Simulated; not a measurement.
The relaxed structure here is a generated cell of Se: the first start was made by placing the elements on the sites of a structure type, and the end was not matched to a known phase here, so it may be hypothetical. Known forms of Se include space group No. 152.

A relaxed structure of Se. Space group Amm2 (No. 38). All values below come from PBEsol (plane waves to 420 eV, PAW, scalar-relativistic).

Space group Amm2 (No. 38); a = 5.5899 Å, b = 4.1179 Å, c = 8.8944 Å, α = β = γ = 90.00°

```tsv
atom	site	symmetry	x	y	z
Se	2a	mm2	0.0000	0.0000	0.0162
Se	2b	mm2	0.5000	0.5000	0.5310
Se	2a	mm2	0.0000	0.0000	0.6583
Se	2b	mm2	0.5000	0.5000	0.7945
```
(The calculation used a cell of 4 atoms; values per cell refer to that cell.)

```json
{
  "volume_per_atom": "25.59 Å³",
  "band_gap": "zero (metallic)",
  "Density of states at the Fermi level": "about 0.49 states/eV/atom (0.05 eV Fermi–Dirac broadening, 9×13×13 k-mesh)",
  "shortest_distances": "Se–Se 2.34 Å",
  "k-mesh": "9×13×13"
}
```

Band energies at high-symmetry points (eV from the Fermi level; labels of this space group; no spin-orbit coupling), from −5 eV up to 5.0 eV:

| point | energies |
|---|---|
| Γ | -3.11 -1.70 -1.02 -1.02 -0.90 -0.17 1.93 3.03 3.13 |
| Y | -2.82 -2.48 -2.43 -2.21 -0.18 -0.12 1.46 1.71 2.89 2.94 4.76 |
| C0 | -4.99 -2.73 -1.87 -1.62 -1.47 -1.00 1.41 2.85 3.57 4.35 |
| Σ0 | -4.99 -2.73 -1.87 -1.62 -1.47 -1.00 1.41 2.85 3.57 4.35 |
| Z | -3.58 -3.41 -2.91 -1.81 -1.12 -0.98 0.26 0.33 1.57 2.72 |
| A0 | -2.72 -2.67 -2.27 -1.79 -1.24 -0.66 -0.30 1.35 3.69 4.09 |
| E0 | -2.72 -2.67 -2.27 -1.79 -1.24 -0.66 -0.30 1.35 3.69 4.09 |
| T | -3.36 -3.17 -3.13 -2.45 -1.94 -0.40 -0.20 -0.02 1.56 1.57 2.80 |

No spin polarisation in the result.

The run could not lose the symmetry of its start: the end is stationary, and may be a saddle point rather than a minimum.

It was reached from a disturbed copy of a P6₃/mmc (No. 194) cell, against which it lies -0.11 eV/atom.
